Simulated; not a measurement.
AlN:
```
CELL_PARAMETERS angstrom
      0.00000     2.18252     2.18252
      2.18252     0.00000     2.18252
      2.18252     2.18252     0.00000
ATOMIC_POSITIONS crystal
  Al 0.00000 0.00000 0.00000
  N  0.25000 0.25000 0.25000
```

Relaxed with HSE06. Special points in fractions of this cell's reciprocal vectors: Γ (0.000, 0.000, 0.000); X (0.500, 0.000, 0.500); U (0.625, 0.250, 0.625); K (0.375, 0.375, 0.750); L (0.500, 0.500, 0.500); W (0.500, 0.250, 0.750).

**Question.** List the band energies nearest the valence-band maximum at these points for plane-wave PAW HSE06.

**Answer.** In eV from the valence-band maximum; about four levels below and three above (degenerate sets whole), none deeper than 8.9 eV; … stands for higher levels left out; points with the same levels are listed once.

```
k              below         above
-  -----------------  ------------
Γ     0.00 0.00 0.00        5.58 …
X  -5.30 -1.93 -1.93  4.56 10.10 …
U  -4.59 -3.90 -1.49  6.50 11.75 …
L  -6.32 -0.52 -0.52  8.92 11.65 …
W  -4.07 -3.72 -2.85  7.43 13.09 …
```

Space group F-43m (zinc blende). Symmetry was held in the HSE06 relaxation. The hybrid was solved on a coarse mesh, the path and, where they were found, the r²SCAN edge points; its band edges are the extreme levels among these.

Potentials: the earlier of the program's two PAW sets. The files were generated under PBE; for other functionals the program regenerates the frozen cores, and for LDA and PBEsol the local potential too.
